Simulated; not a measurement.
## How the vibrations of Mo$_{3}$N$_{4}$ change with volume

These are results of an electronic-structure code, DFT PBE, scalar-relativistic, plane waves, PAW, not measurements. Settings: 420 eV plane-wave cutoff, Γ-centred 8×8×8 mesh, Fermi-Dirac smearing of 0.15 eV. No spin polarisation. Phonons by linear response, acoustic sum rule imposed.

Relaxed structure:
```
CELL_PARAMETERS angstrom
4.20368 0.00000 0.00000
0.00000 4.20368 0.00000
0.00000 0.00000 4.20368
ATOMIC_POSITIONS crystal
Mo 0.50000 0.50000 0.00000
Mo 0.00000 0.50000 0.50000
Mo 0.50000 0.00000 0.50000
N 0.50000 0.50000 0.50000
N 0.50000 0.00000 0.00000
N 0.00000 0.50000 0.00000
N 0.00000 0.00000 0.50000
```

Its imaginary modes show that this cell, built by swapping an element in a database structure, isn't a minimum of the energy. In a metal, frequencies depend on the k mesh and the smearing, soft modes most.

Cells at 0.98 and 1.02 times the equilibrium volume were relaxed in shape and atoms as far as symmetry leaves them free; γ = −d ln ν / d ln V, modes matched by rank.

Q: Give the optical frequencies at Γ (cm⁻¹) at the three volumes and the mode Grüneisen parameters.

A:
| 0.98 V | V | 1.02 V | γ | degeneracy |
| --- | --- | --- | --- | --- |
| 301i | 294i | 287i | – | 3 |
| 92i | 90i | 90i | – | 3 |
| 294 | 258 | 214 | 7.97 | 3 |
| 405 | 370 | 334 | 4.82 | 3 |
| 424 | 415 | 403 | 1.25 | 3 |
| 485 | 458 | 436 | 2.67 | 3 |

i marks imaginary modes: the cell is unstable against these displacements at all three volumes, and γ isn't given for them.

Q: What pressures hold the two strained cells, and what bulk modulus follows?

A: 6.65 GPa at 0.98 V and -5.95 GPa at 1.02 V, so B = −dP/d ln V ≈ 315 GPa.

Wall-clock times, where recorded: PBE cell relaxation (7 atoms), 3.3 s; PBE single point (2 runs, 7 atoms), 7.7 to 8.6 s each; PBE phonon run (3 runs), 37 s to 4.7 min each. They ran on 2 threads of AMD EPYC 9R45 (Zen 5) or Intel Xeon at 2.5 GHz (Skylake/Cascade Lake). Launch command: `dft run input.yaml --threads 2 --pin off --max-ram 7168MiB --backend cpu --events-out ev --progress --plain --runs-dir out`. The times give a sense of scale, and aren't a controlled comparison. The hosts were shared with other jobs. The program was a development build.
